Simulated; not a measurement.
PbS (rock salt, Fm-3m) under volume change, PBE in a plane-wave PAW code, scaled uniformly.

| V (Å³/atom) | E − E(relaxed) (meV/atom) | P (GPa) | gap on the k-mesh (eV) |
|---|---|---|---|
| 24.677 | 42.8 | 6.11 | 0.13 |
| 25.490 | 18.0 | 3.74 | 0.27 |
| 26.304 | 4.3 | 1.72 | 0.39 |
| 27.118 | 0.0 | 0.00 | 0.49 |
| 27.931 | [?] | [?] | [?] |
| 28.745 | [?] | [?] | [?] |
| 29.558 | 31.0 | -3.77 | 0.74 |

**Question.** What belongs in the gaps?

**Answer.** 
- 27.931, E − E(relaxed) (meV/atom): 3.8
- 27.931, P (GPa): -1.46
- 27.931, gap on the k-mesh (eV): 0.58
- 28.745, E − E(relaxed) (meV/atom): 14.5
- 28.745, P (GPa): -2.71
- 28.745, gap on the k-mesh (eV): 0.67

**Question.** What does a third-order Birch–Murnaghan fit give for V₀, B₀ and B′?

**Answer.** V₀ = 27.12 Å³/atom, B₀ = 52.8 GPa, B′ = 4.3.

**Question.** How does the gap respond to pressure near equilibrium?

**Answer.** dE_g/d ln V ≈ 3.3 eV, so dE_g/dP = −(dE_g/d ln V)/B₀ ≈ -62 meV/GPa (for the gap sampled on this mesh).

Symmetry was held in the PBE relaxation. Scalar-relativistic: spin–orbit coupling is off unless named, which matters more the heavier the elements.

Potentials: the later of the program's two PAW sets.
